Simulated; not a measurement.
Unnamed-code input:

Unnamed-code input:
```yaml
crystal:
  lattice:
    - [3.1400001005, 0.0, 0.0]
    - [-1.5700000503, 2.7193198549, 0.0]
    - [0.0, 0.0, 3.48]
  atoms:
    - { symbol: Hf, position: [0.0, 0.0, 0.0] }
    - { symbol: B, position: [0.3333333333, 0.6666666667, 0.5] }
    - { symbol: B, position: [0.6666666667, 0.3333333333, 0.5] }
kpoints:
  mp_grid: { grid: [9, 9, 7] }
basis: { xc_grid: 2 }
hamiltonian:
  xc: pbe
  pseudopotentials: { kind: paw }
scf:
  occupations: { method: gaussian, width: 0.05 }
relax:
  f_tol: 0.02
  max_steps: 150
  cell: {}
output: { eigenvalues: true }
```

Output (shortened):

```
Relaxation: its limit of steps is 150 (relax.max_steps)
Pseudopotentials: kind: paw
Pseudopotential: Hf, paw, valence charge 26
Pseudopotential: B, paw, valence charge 3
Functional definition: PBE
Crystal: 3 atoms, lattice volume = 29.715 Å³
Basis set: ecut = 420 eV, 563 PW (Γ), exchange–correlation on 48×48×48 points (8 copies of the dense FFT grid, shifted against one another)
Bands: 20, of which v1, the nominal top of the filled ones, is band 16 counted from 1 (15 counted from 0)
Symmetry: 24 space group operations
Space group: P6/mmm (ITA 191), of the structure as read, at distance tolerance 3.1e-5 Å
k-points: 48 of 567
Initial wavefunctions: pseudopotential atomic-orbital guess
Eigensolver: davidson
Functional: x = pbe(κ = 0.804, μ = 0.2195149727645171), c = pbe(β = 0.06672455060314922)
SCF iter   1: F=—  HF=-16036.202963 eV  |F-HF|=—  |Δ(HF+E_count)|=         —  Δρ=1.90e-3  dr2=1.66e-3  ethr=1.77e-3  ⟨swp⟩=4.0  Hψ=3720  notcnv=0
all-band conjugate gradients solve this SCF's bands
preconditioner: auto → none
SCF iter   2: F=—  HF=-16036.202446 eV  |F-HF|=—  |Δ(HF+E_count)|=   5.17e-4  Δρ=6.32e-4  dr2=1.22e-4  ethr=5.20e-6  ⟨swp⟩=2.0  Hψ=1689  notcnv=0
SCF iter   3: F=—  HF=-16036.202413 eV  |F-HF|=—  |Δ(HF+E_count)|=   3.26e-5  Δρ=3.08e-4  dr2=1.20e-5  ethr=3.83e-7  ⟨swp⟩=2.0  Hψ=1588  notcnv=0
SCF iter   4: F=—  HF=-16036.202424 eV  |F-HF|=—  |Δ(HF+E_count)|=   1.12e-5  Δρ=1.33e-4  dr2=1.97e-6  ethr=3.75e-8  ⟨swp⟩=2.0  Hψ=1592  notcnv=0
SCF iter   5: F=—  HF=-16036.202424 eV  |F-HF|=—  |Δ(HF+E_count)|=   6.91e-7  Δρ=4.35e-5  dr2=1.62e-7  ethr=6.16e-9  ⟨swp⟩=2.0  Hψ=1722  notcnv=0
SCF iter   6: F=-16036.202424 eV  HF=-16036.202424 eV  |F-HF|=1.41e-9  |Δ(HF+E_count)|=   7.29e-8  Δρ=4.33e-6  dr2=2.13e-9  ethr=3.13e-10  ⟨swp⟩=4.5  Hψ=3649  notcnv=0
SCF 1 converged in 6 iterations: F = -16036.202424 eV  dr2 = 2.13e-9
relax step   1: F+E_penalty+E_count = -16036.20242367 eV  Δ(F+E_penalty+E_count) = +0.000e0 eV  max|allowed force component| = 1.110e-16 eV/Å  Δτ_max = 0.0000 Å  P = +1.400 GPa  Ω = 29.715 Å³  (6 SCF iters, dr2 threshold 1.00e-7 eV, accepted)
density extrapolation: transplant  |δρ|_rms = 4.047e-2 e/Å³  SAD shift = 1.298e-2 e/Å³
Crystal: 3 atoms, lattice volume = 29.902 Å³
Initial density: handed on by an earlier stage of this run
Initial wavefunctions: those handed on with the density
iter 1 solved again at ethr=1.15e-6 eV; its pass at ethr=3.10e-3 eV (dr2=3.68e-4 eV) is discarded
SCF iter   1: F=—  HF=-16036.203088 eV  |F-HF|=—  |Δ(HF+E_count)|=         —  Δρ=8.77e-4  dr2=3.85e-4  ethr=1.15e-6  ⟨swp⟩=2.1  Hψ=4684  notcnv=0
preconditioner: auto → none
SCF iter   2: F=—  HF=-16036.202992 eV  |F-HF|=—  |Δ(HF+E_count)|=   9.61e-5  Δρ=3.28e-4  dr2=6.46e-5  ethr=1.15e-6  ⟨swp⟩=2.5  Hψ=1643  notcnv=0
SCF iter   3: F=—  HF=-16036.202988 eV  |F-HF|=—  |Δ(HF+E_count)|=   4.16e-6  Δρ=1.15e-4  dr2=2.72e-6  ethr=2.02e-7  ⟨swp⟩=2.0  Hψ=1560  notcnv=0
SCF iter   4: F=-16036.202988 eV  HF=-16036.202988 eV  |F-HF|=2.82e-7  |Δ(HF+E_count)|=   1.51e-7  Δρ=3.78e-5  dr2=2.70e-7  ethr=9.37e-10  ⟨swp⟩=5.6  Hψ=4590  notcnv=0
SCF 2 converged in 4 iterations: F = -16036.202988 eV  dr2 = 2.70e-7
relax step   2: F+E_penalty+E_count = -16036.20298757 eV  Δ(F+E_penalty+E_count) = -5.639e-4 eV  max|allowed force component| = 3.238e-16 eV/Å  Δτ_max = 0.0000 Å  P = -0.224 GPa  Ω = 29.902 Å³  energy of the carried Pulay correction = -2.253e-4 eV  (4 SCF iters, dr2 threshold 3.00e-7 eV, accepted)
density extrapolation: transplant  |δρ|_rms = 4.018e-2 e/Å³  SAD shift = 2.823e-3 e/Å³
Crystal: 3 atoms, lattice volume = 29.871 Å³
iter 1 solved again at ethr=1.29e-8 eV; its pass at ethr=3.10e-3 eV (dr2=4.11e-6 eV) is discarded
SCF iter   1: F=—  HF=-16036.203033 eV  |F-HF|=—  |Δ(HF+E_count)|=         —  Δρ=1.26e-4  dr2=5.08e-6  ethr=1.29e-8  ⟨swp⟩=2.3  Hψ=5253  notcnv=0
preconditioner: auto → none
SCF iter   2: F=—  HF=-16036.203050 eV  |F-HF|=—  |Δ(HF+E_count)|=   1.69e-5  Δρ=5.51e-5  dr2=9.85e-7  ethr=1.29e-8  ⟨swp⟩=2.0  Hψ=1728  notcnv=0
SCF iter   3: F=-16036.203049 eV  HF=-16036.203049 eV  |F-HF|=4.45e-8  |Δ(HF+E_count)|=   3.63e-7  Δρ=2.96e-5  dr2=1.14e-7  ethr=9.37e-10  ⟨swp⟩=5.2  Hψ=4368  notcnv=0
SCF 3 converged in 3 iterations: F = -16036.203049 eV  dr2 = 1.14e-7
relax step   3: F+E_penalty+E_count = -16036.20304938 eV  Δ(F+E_penalty+E_count) = -6.181e-5 eV  max|allowed force component| = 8.943e-17 eV/Å  Δτ_max = 0.0000 Å  P = +0.018 GPa  Ω = 29.871 Å³  energy of the carried Pulay correction = -1.905e-4 eV  (3 SCF iters, dr2 threshold 3.00e-7 eV, accepted)
density extrapolation: transplant  |δρ|_rms = 4.018e-2 e/Å³  SAD shift = 6.457e-4 e/Å³
Crystal: 3 atoms, lattice volume = 29.873 Å³
iter 1 solved again at ethr=4.35e-10 eV; its pass at ethr=3.10e-3 eV (dr2=1.39e-7 eV) is discarded
SCF iter   1: F=—  HF=-16036.203032 eV  |F-HF|=—  |Δ(HF+E_count)|=         —  Δρ=2.01e-5  dr2=1.53e-7  ethr=4.35e-10  ⟨swp⟩=2.5  Hψ=5294  notcnv=0
preconditioner: auto → none
SCF iter   2: F=-16036.203050 eV  HF=-16036.203050 eV  |F-HF|=1.80e-8  |Δ(HF+E_count)|=   1.82e-5  Δρ=5.71e-6  dr2=1.58e-8  ethr=7.63e-11  ⟨swp⟩=3.2  Hψ=4212  notcnv=0
SCF 4 converged in 2 iterations: F = -16036.203050 eV  dr2 = 1.58e-8
relax step   4: F+E_penalty+E_count = -16036.20304971 eV  Δ(F+E_penalty+E_count) = -3.302e-7 eV  max|allowed force component| = 1.326e-16 eV/Å  Δτ_max = 0.0000 Å  P = +0.003 GPa  Ω = 29.873 Å³  energy of the carried Pulay correction = -1.931e-4 eV  (2 SCF iters, dr2 threshold 2.44e-8 eV, accepted)
Crystal: 3 atoms, lattice volume = 29.873 Å³
Initial wavefunctions: pseudopotential atomic-orbital guess (no wavefunctions were taken with the density)
iter 1 solved again at ethr=5.31e-9 eV; its pass at ethr=3.10e-3 eV (dr2=1.70e-6 eV) is discarded
SCF iter   1: F=—  HF=-16036.203227 eV  |F-HF|=—  |Δ(HF+E_count)|=         —  Δρ=1.54e-5  dr2=2.03e-8  ethr=5.31e-9  ⟨swp⟩=3.8  Hψ=6825  notcnv=0
preconditioner: auto → none
SCF iter   2: F=—  HF=-16036.203245 eV  |F-HF|=—  |Δ(HF+E_count)|=   1.83e-5  Δρ=7.55e-6  dr2=3.03e-9  ethr=6.35e-11  ⟨swp⟩=2.0  Hψ=1703  notcnv=0
SCF iter   3: F=—  HF=-16036.203245 eV  |F-HF|=—  |Δ(HF+E_count)|=   6.29e-9  Δρ=2.95e-6  dr2=3.99e-10  ethr=9.47e-12  ⟨swp⟩=2.0  Hψ=1314  notcnv=0
SCF iter   4: F=-16036.203245 eV  HF=-16036.203245 eV  |F-HF|=3.64e-11  |Δ(HF+E_count)|=   1.23e-9  Δρ=5.76e-7  dr2=1.68e-11  ethr=1.00e-12  ⟨swp⟩=4.5  Hψ=5001  notcnv=0
SCF 5 converged in 4 iterations: F = -16036.203245 eV  dr2 = 1.68e-11
relax step   5: F+E_penalty+E_count = -16036.20324528 eV  Δ(F+E_penalty+E_count) = -1.956e-4 eV  max|allowed force component| = 1.326e-16 eV/Å  Δτ_max = 0.0000 Å  P = +0.008 GPa  Ω = 29.873 Å³  stress off target by 8.39e-3 GPa  SCF on the basis re-selected at this cell (its energy is not comparable with the rows above)  (4 SCF iters)
basis re-selected at this cell: Δ(F+E_penalty+E_count) = -1.956e-4 eV, ΔP = +0.005 GPa vs the last step
the relaxation is at rest under the 24 symmetry operations that the run kept from its start: a minimum is not shown …
SCF converged after 4 iterations
Stability not checked (too_few_readings)
Free energy (F): -16036.203245 eV
Harris-Foulkes:  -16036.203245 eV  (|F-HF|=3.64e-11)
Internal energy: -16036.202817 eV  (E = F + TS)
E sigma→0 (E₀):  -16036.203031 eV
Entropy (-TS):   -0.000429 eV (-0.143 meV/atom)
Fermi energy:    20.471370 eV
--- Per-component energies (eV) ---
  E_band       = 124.967823
  E_kinetic    = 525.444720
  E_local      = -5289.311005  (includes V_loc(G=0)·N_el)
  E_nonlocal   = -1221.885447
  E_hartree    = 2520.148412
  E_xc         = -366.852915
  E_vxc        = -346.094238  (∫ρ·V_xc dr)
  E_paw        = -7085.350296  (= ΣΔE_a)
  E_vpaw       = 1416.516807  (= ΣTr[D̂ρ^β])
  E_aug_tail   = -0.000008  (compensation charges beyond the density's cutoff)
  E_ewald      = -5118.396278
  E_smearing   = -0.000429  (= −TS)
  E_closure    =  0.000000  (closes the sum)
  Σ components = -16036.203245   (vs F -16036.203245, Δ=0.00e0)
  [band-id]    e_kinetic+e_local+e_nonlocal+2·e_hartree+e_vxc+e_vpaw+e_augmentation_tail = 124.967655   (vs E_band 124.967823, Δ=-1.69e-4)
--- Forces (eV/Å), atoms counted from 1 ---
  atom   1  Hf     0.00000000     0.00000000     0.00000000
  atom   2  B      0.00000000     0.00000000     0.00000000
  atom   3  B      0.00000000     0.00000000     0.00000000
  max |Σ_I F_I| component: 4.63e-17 eV/Å
--- Stress (GPa, compression-positive) ---
        0.008395       0.000000       0.000000
        0.000000       0.008395       0.000000
        0.000000       0.000000       0.005864
  P = ⅓ Tr σ = 0.0076 GPa (0.076 kbar)
  The stress holds the Pulay correction. Without it, at fixed plane waves, as pw.x and ABINIT print it: P = -0.1800 GPa
  The stress includes an estimate of the error left by incomplete SCF convergence (largest component 0.0002 GPa).
--- Band table (eV; the first three rows and the last of 48) ---
  k-point 0: bands = ["-41.3953", "-10.2624", "-9.7843", "-9.7843", "6.6805", "8.6262", "8.6507", "8.6585", "8.6585", "8.6641", "8.6641", "8.7583", "17.4148", "17.4833", "17.4833", "17.6756", "24.3786", "24.3786", "25.0260", "25.0260"]
  k-point 1: bands = ["-41.3940", "-10.3150", "-9.7804", "-9.7804", "6.9963", "8.6234", "8.6507", "8.6601", "8.6601", "8.6625", "8.6625", "8.7583", "15.6953", "17.6915", "17.6915", "19.2915", "22.8314", "22.8314", "24.3700", "24.3700"]
  k-point 2: bands = ["-41.3911", "-10.4308", "-9.7718", "-9.7718", "7.8397", "8.6245", "8.6505", "8.6512", "8.6512", "8.6716", "8.6716", "8.7583", "13.8383", "18.2827", "18.2827", "20.9939", "21.4730", "21.4730", "22.9518", "22.9518"]
  k-point 47: bands = ["-41.3359", "-10.3317", "-10.2666", "-10.2666", "8.6387", "8.6387", "8.6533", "8.6566", "8.6566", "8.6788", "8.7329", "11.3508", "11.3508", "14.7710", "17.2439", "17.2439", "24.9493", "25.7606", "26.8057", "26.8057"]
  band table: 20 of 20 bands, residual norms ≤ 1.0e-3 eV
--- Relaxed structure (4 steps of the walk, 4 accepted, 1 SCFs on fresh bases) ---
  F+E_penalty+E_count = -16036.20324528 eV   max|allowed force component| = 1.326e-16 eV/Å   (the final SCF, on the basis selected at the relaxed cell)
to start a new deck from the relaxed geometry:
  cell:  # Å, volume = 29.8735 Å³
    - [3.1478601895149003, 2.8939726980208915e-11, -1.6483649282736658e-19]
    - [-1.5739300947825128, 2.7261268916671315, 0.0]
    - [-1.8268502442081594e-19, 0.0, 3.4811617013057132]
  atoms:
    - { symbol: Hf, position: [0.0, 0.0, 0.0] }
    - { symbol: B, position: [0.33333333333333326, 0.6666666666666666, 0.49999999999999994] }
    - { symbol: B, position: [0.6666666666666665, 0.33333333333333326, 0.49999999999999994] }
```

Cost: roughly 13 core-seconds on shared cores.

The PBE relaxation kept the symmetry of its start. The run is not spin-polarised. Spin–orbit coupling is left out wherever it is not named.

Potentials: the later of the program's two PAW sets.

The unnamed code is a plane-wave DFT program.
